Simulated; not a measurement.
Pd as a free-standing sheet: computed properties

Pd:
```
Pd
1.0
    2.62683     0.00000     0.00000
   -1.31342     2.27490     0.00000
    0.00000     0.00000    26.00000
Pd
1
Direct
  0.00000   0.00000   0.50000
```
Free-standing layer in the xy plane with vacuum along z and no interaction between images.

Method: PBE in a plane-wave PAW code. Lattice and atoms are relaxed at this level; other levels are named.

**Structure**

* **In-plane lattice**: a = 2.627 Å
* **Distance between the outermost nuclei**: 0.00 Å

**Electronic structure**

- Electronic character = metallic
- Work function = 6.07 eV
- Gap with spin–orbit coupling = none

Space group P6/mmm (flat triangular-type). The layer was typed in or built on a layer type; whether it exists free-standing was not checked. It is flat by the symmetry kept. The PBE relaxation kept the symmetry of its start; its stability against distortions is not shown here. The workflow began spin-polarised and lost its moments. The result is non-magnetic. The cell computed holds one atom, so no antiferromagnetic order was within reach. Spin–orbit coupling is left out wherever it is not named.

Potentials: the later of the program's two PAW sets.
